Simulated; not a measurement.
FeAs₂ in space group Pnnm (No. 58; Fe on 2a, As on 4g), plane-wave PAW PBE, all energies at zero smearing, with the estimated change up to a 700 eV cutoff added, with one set of potentials and settings (totals compare only within such a set). Cell of 6 atoms (2 Fe, 4 As): -28387.111 eV.

| element | reference phase | E (eV/atom) |
|---|---|---|
| Fe | Im-3m, 1 atoms in the cell, spin-polarised | -4480.4888 |
| As | R-3m, 2 atoms in the cell | -4856.1377 |

Formation energy per atom, worked out: (-28387.111 − 2×(-4480.4888) − 4×(-4856.1377))/6 = -0.264 eV/atom (-25 kJ per mol of atoms), at 0 K, without zero-point energy or fitted corrections.

The workflow started from an entry of the Crystallography Open Database (COD). Whether it is the stable phase at ambient conditions was not checked. The PBE relaxation kept the symmetry of its start; whether a distortion lowers the energy is not shown. The workflow began spin-polarised and lost its moments. The references are the lowest solids computed at this level, not always the standard phases.

Potentials: the later of the program's two PAW sets.
